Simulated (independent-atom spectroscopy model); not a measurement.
Simulated: angle-resolved photoelectron peak ratio of a uniform film on a substrate, with effective attenuation lengths from TPP-2M inelastic mean free paths (nominal band gaps) corrected for elastic scattering by the single-scattering albedo, Dirac-Hartree-Slater cross sections, magic-angle geometry in the dipole approximation. Angles are from the surface normal. Film CeO₂ (6.66 g/cm³) on GaAs (5.32 g/cm³), photon energy 9251.7 eV, peaks Ce 2p3/2 (film) and As 2s (substrate).

Attenuation lengths: 4.32 nm for the film peak in the film, 8.63 nm for the substrate peak in the film and 11.0 nm in the substrate.

Task: The model is R = R∞·[1 − exp(−d/(L_f cos θ))]/exp(−d/(L_s cos θ)), with L_f and L_s the lengths of the film and substrate peaks in the film, and R∞ = 3.527 the ratio of the two bulk signals. How thick is the film?

| emission angle (°) | film/substrate ratio |
| --- | --- |
| 0 | 0.286 |
| 10 | 0.290 |
| 20 | 0.304 |
| 30 | 0.330 |
| 40 | 0.373 |
| 45 | 0.404 |
| 50 | 0.444 |
| 55 | 0.498 |

Result: d = 0.35 nm. At normal emission 1 − exp(−d/L_f) = 0.0778 and exp(−d/L_s) = 0.960, which gives R ≈ 0.286.
